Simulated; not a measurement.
In PBEsol (plane waves, PAW), Mn3GeN in the anti-perovskite structure (Pm-3m) relaxes to a = 3.717 Å. Ge has 12 nearest neighbours from 2.63 Å (cuboctahedral); N has 6 nearest neighbours from 1.86 Å (octahedral). Against the elements it lies at -295 meV/atom, with no fitted shifts.

Electronic character: metallic (no gap). The magnetic state found is ferromagnetic. The net moment is 0.42 μB per atom.

The bulk modulus is 262 GPa.

The start of the workflow was typed in or built on a structure type; neither database checked (COD, Materials Project) lists it. Whether it is the stable phase at ambient conditions was not checked. Symmetry was held in the PBEsol relaxation; whether a distortion lowers the energy is not shown. Magnetic state: ferromagnetic, chosen from 4 collinear starts compared on coarse meshes (ties went to the first, and starts can fall back to one state), not a proven ground state. The volume moved by -16 % from the start of the relaxation. No Hubbard U is applied. The references are the lowest solids computed at this level, not always the standard phases (solids in place of the gases). Spin–orbit coupling is left out wherever it is not named.

Potentials: the earlier of the program's two PAW sets. The files were generated under PBE; for other functionals the program regenerates the frozen cores, and for LDA and PBEsol the local potential too.
